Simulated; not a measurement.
Pd:
```cif
data_Pd
_chemical_formula_sum 'Pd1'
_space_group_name_H-M_alt 'P 1'
_space_group_IT_number 1
_cell_length_a 2.76818
_cell_length_b 2.76818
_cell_length_c 2.76818
_cell_angle_alpha 60.000
_cell_angle_beta 60.000
_cell_angle_gamma 60.000
loop_
_space_group_symop_operation_xyz
  'x, y, z'
loop_
_atom_site_label
_atom_site_type_symbol
_atom_site_fract_x
_atom_site_fract_y
_atom_site_fract_z
_atom_site_occupancy
Pd1 Pd 0.00000 0.00000 0.00000 1
```
The run started spin-polarised and ended ferromagnetic, with 0.40 μB per cell. Real Pd is paramagnetic; the results below are for the spin-split r²SCAN state, summed over both spins.

Relaxed with r²SCAN.

Task: Which orbitals make up the states near the Fermi level in r²SCAN (plane waves, PAW)?

Result: Within 0.5 eV of the Fermi level: Pd 4d 92 %, outside the projected shells 8 %. Projections are on Löwdin-orthogonalised atomic valence shells; Pd 5s and 5p are not among them (4s is a semicore shell).

Task: Tabulate the density of states.

Result: States/eV per cell of 1 atom, in 0.25 eV bins, energy from the Fermi level.

```
E (eV)  total  Pd 4d  Pd 4s
------  -----  -----  -----
-7.15    0.00   0.00   0.00
-6.90    0.03   0.00   0.00
-6.65    0.05   0.00   0.00
-6.40    0.07   0.00   0.00
-6.15    0.08   0.01   0.00
-5.90    0.10   0.01   0.00
-5.65    0.13   0.03   0.00
-5.40    0.44   0.31   0.00
-5.15    1.11   0.95   0.01
-4.90    1.88   1.70   0.02
-4.65    2.24   2.09   0.02
-4.40    2.08   1.99   0.01
-4.15    1.63   1.58   0.01
-3.90    1.51   1.47   0.00
-3.65    1.68   1.63   0.00
-3.40    1.67   1.61   0.00
-3.15    1.74   1.67   0.00
-2.90    2.43   2.33   0.00
-2.65    2.30   2.20   0.00
-2.40    2.32   2.21   0.00
-2.15    1.71   1.61   0.00
-1.90    1.85   1.75   0.00
-1.65    1.92   1.82   0.00
-1.40    1.97   1.87   0.00
-1.15    1.76   1.67   0.00
-0.90    1.64   1.55   0.00
-0.65    1.79   1.71   0.00
-0.40    2.22   2.13   0.00
-0.15    1.47   1.37   0.00
0.10     1.35   1.25   0.00
0.35     0.72   0.59   0.00
0.60     0.25   0.12   0.00
0.85     0.22   0.07   0.00
1.10     0.22   0.06   0.00
1.35     0.23   0.05   0.00
1.60     0.23   0.05   0.00
1.85     0.24   0.04   0.00
2.10     0.24   0.04   0.00
2.35     0.24   0.03   0.00
2.60     0.24   0.03   0.00
2.85     0.24   0.03   0.00
3.10     0.24   0.02   0.00
3.35     0.24   0.02   0.00
3.60     0.25   0.02   0.00
3.85     0.24   0.02   0.00
4.10     0.24   0.01   0.00
4.35     0.24   0.01   0.00
4.60     0.23   0.01   0.00
4.85     0.22   0.01   0.00
```

Space group Fm-3m (fcc (Cu type)). The r²SCAN relaxation kept the symmetry of its start. Magnetic state: ferromagnetic, the only order run, not a proven ground state. The cell computed holds one magnetic atom, so no antiferromagnetic order was within reach. Other orbital occupations within this spin state were not tried. Scalar-relativistic: spin–orbit coupling is off unless named, which matters more the heavier the elements.

Potentials: the earlier of the program's two PAW sets. The files were generated under PBE; for other functionals the program regenerates the frozen cores, and for LDA and PBEsol the local potential too.
